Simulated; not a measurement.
Data:

Starting cell, LiMgBN₂ (space group I-4m2):

```
LiMgBN2
1.0
   -1.88481     1.88481     4.42999
    1.88481    -1.88481     4.42999
    1.88481     1.88481    -4.42999
Li Mg B N
1 1 1 2
Direct
  0.25000   0.75000   0.50000
  0.75000   0.25000   0.50000
  0.50000   0.50000   0.00000
  0.65085   0.65085   0.00000
  0.34915   0.34915   0.00000
```

In each cell atom 4 (N, nearest neighbour B at 1.337 Å; its periodic images, 3.77 Å or more away, move with it) moves by s·(0.000, 0.000, 1.000) (along Cartesian z), the rest being held.

These are r2SCAN (plane waves to 500 eV, PAW, scalar-relativistic) values and carry that method's errors. k mesh 10×10×10 (Γ-centred), Fermi-Dirac smearing 0.05 eV. The energy includes the smearing's −TS. LiMgBN2 was relaxed with its symmetry unable to fall. This structure of LiMgBN2 comes from the Materials Project and wasn't matched to a measured cell, so whether it has been observed is unchecked. ΔE is measured from the undisplaced structure.

The scan covers s from -0.130 to 0.130 Å in 11 points.

Is the energy the same for displacements of ±0.130 Å, and if not, which side lies higher?

Not even: the negative side lies higher at ±0.130 Å. With its periodic images moving along, the atom's site symmetry in this cell is mm2.

What is the energy change at s = 0.130 Å?

351 meV/cell.

What is the force constant k = d²E/ds² of this move at s = 0?

52.4 eV/Å².

(A displaced cell: forces are minus the slopes of the energy, force constants its curvatures, and phonons follow from these.)
